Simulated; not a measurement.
Ta₂O₅:
```
CELL_PARAMETERS angstrom
      3.81022     0.00000     0.00000
      0.00000     3.83706     0.00000
     -1.89905     0.00000     6.45976
ATOMIC_POSITIONS crystal
  Ta 0.64637 0.00000 0.79239
  Ta 0.35363 0.00000 0.20761
  O  0.65115 0.50000 0.80063
  O  0.34885 0.50000 0.19937
  O  0.18561 0.00000 0.87072
  O  0.81439 0.00000 0.12928
  O  0.50000 0.00000 0.50000
```

x, y and z are the axes in which the lattice vectors are written.

Give the high-frequency dielectric tensor and the Born effective charge tensors of the independent atoms from DFPT, DFT-LDA with PAW potentials.


ε∞:
```
4.74  0.00  0.00
0.00  6.75  0.00
0.00  0.00  4.77
```
Z* of atom 1 (Ta), rows: field, columns: displacement, in e:
```
 6.87   0.00   0.00
 0.00  10.03   0.00
 0.00   0.00   7.03
```
Z* of atom 3 (O), rows: field, columns: displacement, in e:
```
-1.30   0.00   0.00
 0.00  -7.86   0.00
 0.00   0.00  -1.25
```
Z* of atom 5 (O), rows: field, columns: displacement, in e:
```
-5.19   0.00   0.00
 0.00  -1.47   0.00
 0.00   0.00  -2.51
```
Z* of atom 7 (O), rows: field, columns: displacement, in e:
```
-0.74   0.00   0.00
 0.00  -1.39   0.00
-0.01   0.00  -6.55
```


Space group P2/m as run, very close to Cmmm. The first step of the workflow began from a Materials Project structure, measured or hypothetical; the Crystallography Open Database copy checked does not list it. COD files the formula under space group No. 49, so this cell is another polymorph or a model. Its standing as an ambient phase is unchecked. Symmetry was held in the LDA relaxation; of distortions, only those at the zone centre were tested. The run is not spin-polarised. Scalar-relativistic: spin–orbit coupling is off unless named, which matters more the heavier the elements.

Potentials: the later of the program's two PAW sets.
